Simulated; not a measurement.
Task: Ga₂Pt (fluorite or antifluorite type, space group No. 225) is relaxed with plane-wave PAW PBEsol. What lattice parameters of the conventional cell result?

Result: a = 5.919 Å.

Space group Fm-3m (fluorite or antifluorite type). The first step of the workflow began from a Materials Project structure, measured or hypothetical; the Crystallography Open Database files this formula in space group No. 225, but the cells were not matched. Its standing as an ambient phase is unchecked. The cell was relaxed with PBEsol under the symmetry of its start; of distortions, only those at the zone centre were tested. The run is not spin-polarised. Spin–orbit coupling is left out wherever it is not named.

Potentials: the later of the program's two PAW sets.
